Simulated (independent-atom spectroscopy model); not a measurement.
**Ba₂CaTb₂Ti₃Cu₂O₁₄: electron backscattering and penetration**

Material: Ba₂CaTb₂Ti₃Cu₂O₁₄, density 6.175 g/cm³ (from a DFT-relaxed cell). Monte Carlo simulation with 6000 electron tracks, free-atom Dirac elastic cross sections and the Joy-Luo stopping power; no straggling, secondaries or channelling.

Input settings:

```yaml
task: "sem"
elements: ["Ba", "Ca", "Tb", "Ti", "Cu", "O"]
counts: [2, 1, 2, 3, 2, 14]
density: 6.175   # g/cm^3
beam_energy: [3, 7, 15]   # keV
tilt: 70   # deg
```

Beam tilt 70° from the normal.

```
beam (keV)  backscatter coefficient  mean exit energy / beam energy  depth holding 99 % of tracks (nm)  median deposition depth (nm)  radius holding 90 % of exits (nm)
         3                     0.56                            0.77                                 65                            14                                 41
         7                     0.58                            0.79                                230                            55                                150
        15                     0.59                            0.82                                820                           200                                490
```

Run: 0.66 s of CPU time on 1 thread of Intel(R) Xeon(R) Processor @ 2.60GHz (shared host), peak memory 0.87 GiB.
